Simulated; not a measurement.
**Is this Mg3CdS4 stable against decomposition?**

Method: DFT PBE, scalar-relativistic, plane waves, PAW. Settings: cutoff 420 eV, Γ-centred meshes spaced at most about 0.3 Å⁻¹ (2π included), Gaussian smearing. No spin polarisation.

The zero of energy is the elements' standard structures at the same level; no fitted shifts are applied.

These are static total energies at zero pressure. The reference form of S is held partly by dispersion forces, which this level lacks.

The competitors are the elements and 16 reference phases of this chemical system (from databases or known types, among them Cd2S, CdS, CdS2, Mg15Cd, Mg2Cd, Mg3Cd, Mg5Cd, Mg7Cd), relaxed at the same level; other known phases may be missing.

The candidate was reached from: Mg and Cd ordered on zinc blende sites.

```
Mg Cd S
1.0
     4.07694    0.00000    0.00000
     0.00000    4.07694    0.00000
     0.00000    0.00000   11.45996
Mg Cd S
3 1 4
Direct
  0.00000 0.00000 0.74442
  0.00000 0.00000 0.25558
  0.50000 0.50000 0.50000
  0.50000 0.50000 0.00000
  0.50000 0.00000 0.13453
  0.00000 0.50000 0.37780
  0.50000 0.00000 0.62220
  0.00000 0.50000 0.86547
```

Q: Into what would it decompose?

A: Its formation energy is -1.235 eV/atom. The lowest competing mixture at this composition is this:

```tsv
phase	space group	source	share of atoms	ΔE_f (eV/atom)
CdS	P6_3mc (No. 186)	COD	0.2500	-0.660
MgS	Fm-3m (No. 225)	textbook type	0.7500	-1.444
```

The mixture lies at -1.248 eV/atom, and the candidate lies 13 meV/atom above it. The candidate matches no cell in the subsets of the Crystallography Open Database and the Materials Project at hand. That margin is within the range where metastable phases are often made. Checks: phonons real on a 2×2×1 q mesh, imaginary between its points (to 13i cm⁻¹, which can come from the interpolation).
